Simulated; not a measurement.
NaF:
```xyz
2
Lattice="0.0000 2.3147 2.3147 2.3147 0.0000 2.3147 2.3147 2.3147 0.0000" Properties=species:S:1:pos:R:3 pbc="T T T"
Na     0.0000     0.0000     0.0000
F      2.3147     2.3147     2.3147
```

x, y and z are the axes in which the lattice vectors are written.

Give the high-frequency dielectric tensor and the Born effective charge tensors of the independent atoms from DFPT, the unnamed program at the PBEsol level (PAW).


ε∞:
```
1.90  0.00  0.00
0.00  1.90  0.00
0.00  0.00  1.90
```
Z* of atom 1 (Na), rows: field, columns: displacement, in e:
```
1.01  0.00  0.00
0.00  1.01  0.00
0.00  0.00  1.01
```
Z* of atom 2 (F), rows: field, columns: displacement, in e:
```
-1.01   0.00   0.00
 0.00  -1.01   0.00
 0.00   0.00  -1.01
```


Space group Fm-3m (rock salt). Symmetry was held in the PBEsol relaxation; of distortions, only those at the zone centre were tested.

Potentials: the later of the program's two PAW sets.
